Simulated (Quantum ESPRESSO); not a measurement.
Quadrupole interaction in KNaSO4 (changed cell)

```yaml
crystal:
  lattice:
    - [5.62699, 0.00000, 0.00000]
    - [-2.81350, 4.87312, 0.00000]
    - [0.00000, 0.00000, 7.40476]
  atoms:
    - { symbol: K, position: [0.33333, 0.66667, 0.67315] }
    - { symbol: K, position: [0.66667, 0.33333, 0.32685] }
    - { symbol: Na, position: [0.00000, 0.00000, 0.50000] }
    - { symbol: Na, position: [0.00000, 0.00000, 0.00000] }
    - { symbol: S, position: [0.33333, 0.66667, 0.22035] }
    - { symbol: S, position: [0.66667, 0.33333, 0.77965] }
    - { symbol: O, position: [0.81148, 0.62297, 0.70814] }
    - { symbol: O, position: [0.18851, 0.37703, 0.29186] }
    - { symbol: O, position: [0.37703, 0.18852, 0.70814] }
    - { symbol: O, position: [0.62297, 0.81149, 0.29186] }
    - { symbol: O, position: [0.81148, 0.18852, 0.70814] }
    - { symbol: O, position: [0.18851, 0.81149, 0.29186] }
    - { symbol: O, position: [0.66667, 0.33333, 0.97822] }
    - { symbol: O, position: [0.33333, 0.66667, 0.02178] }
```
The cell was made here from a computed Materials Project entry: strained by +2 % along the unique axis and by -1 % across it, atoms relaxed (PBE without dispersion, pw.x of a modified build of Quantum ESPRESSO, symmetry kept). The parent is KNaSO4 in P-3m1; whether this form has been observed was not checked. Stability against distortions was not tested.

Computed: field gradients by the PAW reconstruction of the field gradient on a scalar-relativistic PBE ground state (Quantum ESPRESSO, JTH datasets), 30 Ha, k-mesh 5×5×3 through Γ.

| site | site symmetry | Vzz (10²¹ V/m²) | η_Q | ∣C_Q∣ (MHz) |
|---|---|---|---|---|
| K (atoms 1, 2) | 3m | 0.58 | 0.00 | 0.82 (³⁹K) |
| Na1 (atom 3) | -3m | -0.41 | 0.00 | 1.04 (²³Na) |
| Na2 (atom 4) | -3m | -0.41 | 0.00 | 1.02 (²³Na) |
| S (atoms 5, 6) | 3m | -1.80 | 0.00 | 2.95 (³³S) |
| O1 (atoms 7, 8, 9, 10, 11, 12) | m | 13.76 | 0.03 | 8.52 (¹⁷O) |
| O2 (atoms 13, 14) | 3m | 13.33 | 0.00 | 8.25 (¹⁷O) |

Quadrupole moments taken as inputs (sizes, barn, from the tables of PySCF and pymatgen): ³⁹K 0.0585, ²³Na 0.104, ³³S 0.0678, ¹⁷O 0.0256.

Convention: |Vzz| is the largest principal value, η_Q = (Vxx − Vyy)/Vzz, |C_Q| = |eQVzz/h|. Cores are frozen. Against all-electron runs on small test molecules, this scheme's |Vzz| missed by +10 % on K, −3 % on S, −2 to +6 % on O. Na had no test against all-electron runs.
